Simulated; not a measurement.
CdWO₄:
```yaml
crystal:
  lattice:
    - [5.01290, 0.00000, 0.00000]
    - [0.00000, 5.89668, 0.00000]
    - [-0.10393, 0.00000, 5.05619]
  atoms:
    - { symbol: Cd, position: [0.50000, 0.69040, 0.75000] }
    - { symbol: Cd, position: [0.50000, 0.30960, 0.25000] }
    - { symbol: W, position: [0.00000, 0.17639, 0.75000] }
    - { symbol: W, position: [0.00000, 0.82361, 0.25000] }
    - { symbol: O, position: [0.79859, 0.09621, 0.05324] }
    - { symbol: O, position: [0.20141, 0.90379, 0.94676] }
    - { symbol: O, position: [0.20141, 0.09621, 0.44676] }
    - { symbol: O, position: [0.79859, 0.90379, 0.55324] }
    - { symbol: O, position: [0.75628, 0.36887, 0.61526] }
    - { symbol: O, position: [0.24372, 0.63113, 0.38474] }
    - { symbol: O, position: [0.24372, 0.36887, 0.88474] }
    - { symbol: O, position: [0.75628, 0.63113, 0.11526] }
```

Relaxed with PBEsol. Special points in fractions of this cell's reciprocal vectors: Γ (0.000, 0.000, 0.000); Z (0.000, 0.500, 0.000); D (0.000, 0.500, 0.500); B (0.000, 0.000, 0.500); A (-0.500, 0.000, 0.500); E (-0.500, 0.500, 0.500); C2 (-0.500, 0.500, 0.000); Y2 (-0.500, 0.000, 0.000).

Problem. List the band energies nearest the valence-band maximum at these points for plane-wave PAW PBEsol.

Solution. In eV from the valence-band maximum; about four levels below and three above (degenerate sets whole), none deeper than 8.9 eV; points with the same levels are listed once.

| k | below | above |
|---|---|---|
| Γ | -0.75 -0.58 -0.38 -0.31 | 3.34 3.78 3.79 |
| Z | -0.91 -0.90 -0.71 -0.62 -0.04 | 2.96 3.78 3.87 |
| D | -0.69 -0.69 -0.17 -0.17 | 3.34 3.34 4.01 4.01 |
| B | -0.62 -0.62 -0.16 -0.16 | 3.42 3.42 3.82 3.82 |
| A | -0.49 -0.49 -0.25 -0.25 | 3.55 3.55 4.15 4.15 |
| E | -0.90 -0.90 -0.48 -0.48 | 3.65 3.65 3.94 3.94 |
| C2 | -0.80 -0.80 -0.64 -0.63 -0.45 | 3.36 3.81 3.82 |
| Y2 | -0.60 -0.34 -0.28 -0.25 | 3.54 3.71 3.76 |

Space group P2/c. The first step of the workflow began from a Materials Project structure, measured or hypothetical; the Crystallography Open Database files this formula in space group No. 13, but the cells were not matched. Its standing as an ambient phase is unchecked. Symmetry was held in the PBEsol relaxation; of distortions, only those at the zone centre were tested. No spin polarisation was allowed. No Hubbard U is applied. Spin–orbit coupling is left out wherever it is not named.

Potentials: the later of the program's two PAW sets.
